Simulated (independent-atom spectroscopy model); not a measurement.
Data sheet for Ba₂ScNbO₆ from an independent-atom model

Density 5.933 g/cm³ (from a DFT-relaxed cell); formula mass 509 g/mol; mass fractions Ba 54.0 %, Sc 8.8 %, Nb 18.3 %, O 18.9 %.

**X-ray fluorescence.** Calculated with the Sherman equation for a thick sample under monochromatic light: primary fluorescence only, ideal detector. Only a fixed set of main lines is modelled (Kα, Kβ; from Sc Lℓ, Lη, Lα, Lβ1-4,6,15, Lγ1-3; from Gd Mα and Mβ, which are rough), and Siegbahn partners within 80 eV are merged at their weighted mean. Lines under 1 keV or 0.3 % are left out.

Conditions: 22.163 keV photons, incidence 45°, take-off 45° from the surface.

| energy (keV) | assignment | relative intensity | depth (μm) |
| --- | --- | --- | --- |
| 4.089 | Sc Kα1,2 | 0.49 | 2.8 |
| 4.465 | Ba Lα1,2 | 1.6 | 3.5 |
| 4.827 | Ba Lβ1 | 0.98 | 3.5 |
| 4.897 | Ba Lβ3,4 | 0.69 | 3.6 |
| 5.157 | Ba Lβ2,15 | 0.30 | 4.1 |
| 16.521 | Nb Kα2 | 51.9 | 21 |
| 16.615 | Nb Kα1 | 100.0 | 21 |
| 18.617 | Nb Kβ1,3 | 29.8 | 25 |
| 18.952 | Nb Kβ2 | 4.5 | 26 |

The depth is the 1/e sampling depth of each line in this geometry.

**Photoelectron survey.** Simulated without chemical shifts from Dirac-Slater cross sections, dipole angular factors and TPP-2M paths; analyser transmission is flat. The TPP-2M gap parameter is set to 0, which shortens the paths if the solid is an insulator. At this photon energy non-dipole terms are ignored and TPP-2M is extrapolated. Listed are full shells bound by more than 14 eV, with kinetic energy above 150 eV and area above 1 % of the strongest (a doublet is listed only if both partners pass the cuts on binding and kinetic energy, and then whole if its stronger partner passes 1 %); Auger lines and the 2s levels of N, O and F are left out, and shallow levels are bands in real solids.

Conditions: photon energy 5414.7 eV, 90° between source and analyser.

| binding energy (eV) | assignment | relative intensity |
| --- | --- | --- |
| 14.8 | Ba 5p3/2 | 3.5 |
| 17.0 | Ba 5p1/2 | 2.0 |
| 30.3 | Ba 5s | 2.7 |
| 30.8 | Nb 4p3/2 | 2.2 |
| 32.6 | Nb 4p1/2 | 1.2 |
| 51.1 | Sc 3s | 1.6 |
| 56.4 | Nb 4s | 2.4 |
| 89.9 | Ba 4d5/2 | 9.6 |
| 92.6 | Ba 4d3/2 | 7.0 |
| 178.6 | Ba 4p3/2 | 23.7 |
| 192.0 | Ba 4p1/2 | 13.0 |
| 202.3 | Nb 3d5/2 | 3.1 |
| 205.0 | Nb 3d3/2 | 2.2 |
| 253.5 | Ba 4s | 14.8 |
| 360.6 | Nb 3p3/2 | 15.5 |
| 376.1 | Nb 3p1/2 | 8.5 |
| 398.7 | Sc 2p3/2 | 3.7 |
| 403.6 | Sc 2p1/2 | 2.0 |
| 466.6 | Nb 3s | 13.2 |
| 498.0 | Sc 2s | 11.2 |
| 532.0 | O 1s | 27.2 |
| 780.5 | Ba 3d5/2 | 49.7 |
| 795.7 | Ba 3d3/2 | 36.1 |
| 1063.0 | Ba 3p3/2 | 100.0 |
| 1137.0 | Ba 3p1/2 | 54.0 |
| 1293.0 | Ba 3s | 52.6 |
| 2371.0 | Nb 2p3/2 | 74.9 |
| 2465.0 | Nb 2p1/2 | 40.0 |
| 2698.0 | Nb 2s | 43.7 |
| 4492.0 | Sc 1s | 44.7 |
